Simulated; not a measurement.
According to DFT-PBEsol with PAW potentials, SrTiO$_{3}$ in the tetragonal phase (I4/mcm; Sr on 4b, Ti on 4c, O on 8h, O on 4a) relaxes to a = 5.488 Å, c = 7.809 Å. Ti has 6 nearest neighbours from 1.95 Å (octahedral). Against the elements it lies at -3.21 eV/atom, with no fitted shifts.

It is gapped at this level: 1.97 eV (smallest direct gap 1.98 eV). The valence maximum lies on the Γ–X line, 27 % of the way from Γ and the conduction minimum at Γ. HSE06 on the same cell gives 3.47 eV. Gap from PBEsol with spin–orbit coupling: 1.96 eV. The hole mass is 0.99, 1.1, 11 mₑ (principal values).

The bulk modulus is 1820 kbar. The relaxed-ion elastic constants in GPa are C11 = 320, C12 = 92.9, C13 = 119, C33 = 345, C44 = 85.6, C66 = 121. The elastic constants imply a Debye temperature near 643 K. Perturbation theory gives ε∞ = 6.32 (xx = yy), 6.35 (zz). Born charges are Sr +2.54, Ti +7.28, O -3.28 to -3.26 e. The phonon dispersion is unstable, down to 67i cm⁻¹. Without the LO–TO term the highest mode at Γ lies at 821 cm^-1.

The workflow started from a Materials Project entry (that database holds measured and hypothetical structures alike); the Crystallography Open Database files this formula in space group No. 140, but the cells were not matched. It is not the phase usual at ambient conditions (space group No. 221). Symmetry was held in the PBEsol relaxation. No spin polarisation was allowed. The references are the lowest solids computed at this level, not always the standard phases (solids in place of the gases). Scalar-relativistic: spin–orbit coupling is off unless named, which matters more the heavier the elements.

Potentials: the earlier of the program's two PAW sets. The files were generated under PBE; for other functionals the program regenerates the frozen cores, and for LDA and PBEsol the local potential too.
